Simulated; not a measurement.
# CdTe in Pm-3m

```cif
data_CdTe
_chemical_formula_sum 'Cd1 Te1'
_space_group_name_H-M_alt 'Pm-3m'
_space_group_IT_number 221
_space_group_name_Hall '-P 4 2 3'
_cell_length_a 3.78574
_cell_length_b 3.78574
_cell_length_c 3.78574
_cell_angle_alpha 90.000
_cell_angle_beta 90.000
_cell_angle_gamma 90.000
loop_
_atom_site_label
_atom_site_type_symbol
_atom_site_symmetry_multiplicity
_atom_site_Wyckoff_symbol
_atom_site_fract_x
_atom_site_fract_y
_atom_site_fract_z
_atom_site_occupancy
Cd1 Cd 1 a 0.00000 0.00000 0.00000 1
Te1 Te 1 b 0.50000 0.50000 0.50000 1
```

### Question
Decompose the zone-centre vibrations into irreducible representations and say which are IR or Raman active.

### Answer
Point group m-3m, 2 atoms in the primitive cell, 6 modes. Γ = 2T1u. Acoustic: T1u. IR active: T1u. Raman active: none. Silent: none. (Labels as in phonopy's character tables, standard setting.)

Relaxed structure: PBE, not spin-polarised, no dispersion term. These elements were put into this structure type; it need not be a real phase. (spglib and pymatgen; tolerance 0.01 Å.)
